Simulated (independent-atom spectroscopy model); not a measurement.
## Photoelectron survey of SrBi₂Pd₂

Material: SrBi₂Pd₂, density 9.309 g/cm³ (from a DFT-relaxed cell). Peak areas are calculated for a homogeneous solid (computed cross sections, dipole angular factors, TPP-2M paths, tabulated binding energies of the elements, no chemical shifts). The TPP-2M gap parameter is set to 0, which shortens the paths if the solid is an insulator. Listed are full shells bound by more than 14 eV, with kinetic energy above 150 eV and area above 1 % of the strongest (a doublet is listed only if both partners pass the cuts on binding and kinetic energy, and then whole if its stronger partner passes 1 %); Auger lines and the 2s levels of N, O and F are left out, and shallow levels are bands in real solids.

Conditions: photon energy 1253.6 eV, 45° between source and analyser.

| binding energy (eV) | assignment | relative intensity |
| --- | --- | --- |
| 20.1 | Sr 4p3/2 | 1.6 |
| 21.6 | Sr 4p1/2 | 0.82 |
| 23.8 | Bi 5d5/2 | 10.9 |
| 26.9 | Bi 5d3/2 | 7.7 |
| 50.9 | Pd 4p3/2 | 7.4 |
| 55.7 | Pd 4p1/2 | 3.8 |
| 87.1 | Pd 4s | 3.2 |
| 92.6 | Bi 5p3/2 | 8.0 |
| 119.0 | Bi 5p1/2 | 2.9 |
| 134.2 | Sr 3d5/2 | 11.1 |
| 136.0 | Sr 3d3/2 | 7.6 |
| 157.0 | Bi 4f7/2 | 100.0 |
| 159.3 | Bi 5s | 2.8 |
| 162.3 | Bi 4f5/2 | 78.0 |
| 270.0 | Sr 3p3/2 | 11.6 |
| 280.3 | Sr 3p1/2 | 5.9 |
| 335.2 | Pd 3d5/2 | 58.0 |
| 340.5 | Pd 3d3/2 | 39.7 |
| 358.7 | Sr 3s | 4.2 |
| 440.1 | Bi 4d5/2 | 62.0 |
| 464.0 | Bi 4d3/2 | 41.6 |
| 532.3 | Pd 3p3/2 | 31.5 |
| 559.9 | Pd 3p1/2 | 15.1 |
| 671.6 | Pd 3s | 9.2 |
| 678.8 | Bi 4p3/2 | 22.8 |
| 805.2 | Bi 4p1/2 | 5.6 |
| 939.0 | Bi 4s | 4.1 |
